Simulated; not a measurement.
A starting guess for CdIn₂O₄:

```
CELL_PARAMETERS angstrom
      0.00000     4.58300     4.58300
      4.58300     0.00000     4.58300
      4.58300     4.58300     0.00000
ATOMIC_POSITIONS crystal
  In 0.12500 0.12500 0.12500
  In 0.62500 0.12500 0.12500
  In 0.12500 0.12500 0.62500
  In 0.12500 0.62500 0.12500
  O  0.36500 0.36500 0.36500
  O  0.34500 0.88500 0.88500
  O  0.36500 0.36500 0.90500
  O  0.88500 0.34500 0.88500
  O  0.90500 0.36500 0.36500
  O  0.88500 0.88500 0.88500
  O  0.36500 0.90500 0.36500
  O  0.88500 0.88500 0.34500
  Cd 0.50000 0.50000 0.50000
  Cd 0.75000 0.75000 0.75000
```

Question: What pressure and largest force component does DFT-LDA with PAW potentials find here?

Answer: -4.6 GPa and 0.53 eV/Å.

Question: Cell and atoms are relaxed under the start's symmetry. What changes?

Answer: The volume shrinks by 2.4 % and the energy changes by -16 meV/atom; space group Fd-3m. Structure at the end of this first relaxation, on a coarse k-mesh:
```
CELL_PARAMETERS angstrom
      0.00000     4.54630     4.54630
      4.54630     0.00000     4.54630
      4.54630     4.54630     0.00000
ATOMIC_POSITIONS crystal
  In 0.12500 0.12500 0.12500
  In 0.62500 0.12500 0.12500
  In 0.12500 0.12500 0.62500
  In 0.12500 0.62500 0.12500
  O  0.36246 0.36246 0.36246
  O  0.33739 0.88754 0.88754
  O  0.36246 0.36246 0.91261
  O  0.88754 0.33739 0.88754
  O  0.91261 0.36246 0.36246
  O  0.88754 0.88754 0.88754
  O  0.36246 0.91261 0.36246
  O  0.88754 0.88754 0.33739
  Cd 0.50000 0.50000 0.50000
  Cd 0.75000 0.75000 0.75000
```

Symmetry was held in the LDA relaxation.

Potentials: the later of the program's two PAW sets.
